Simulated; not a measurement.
ReB₂ in space group P6/mmm (No. 191; Re on 1a, B on 2d) under volume change, PBEsol (plane waves, PAW), shape and atoms relaxed at each volume.

| V (Å³/atom) | E − E(relaxed) (meV/atom) | P (GPa) |
|---|---|---|
| 7.795 | 86.3 | 38.92 |
| 8.052 | 36.3 | 23.87 |
| 8.309 | 8.6 | 11.00 |
| 8.566 | 0.0 | -0.02 |
| 8.823 | 7.8 | -9.46 |
| 9.080 | 29.6 | -17.55 |
| 9.337 | 63.5 | -24.46 |

Q: What does a third-order Birch–Murnaghan fit give for V₀, B₀ and B′?

A: V₀ = 8.57 Å³/atom, B₀ = 339 GPa, B′ = 4.2.

A made-up cell: these elements were put on the sites of a structure type; neither database checked (COD, Materials Project) lists it. COD files the formula under space group No. 194, so this cell is another polymorph or a model. Whether it is the stable phase at ambient conditions was not checked. Symmetry was held in the PBEsol relaxation. At this level the phase is dynamically unstable (imaginary phonons). No spin polarisation was allowed. Scalar-relativistic: spin–orbit coupling is off unless named, which matters more the heavier the elements.

Potentials: the earlier of the program's two PAW sets. The files were generated under PBE; for other functionals the program regenerates the frozen cores, and for LDA and PBEsol the local potential too.
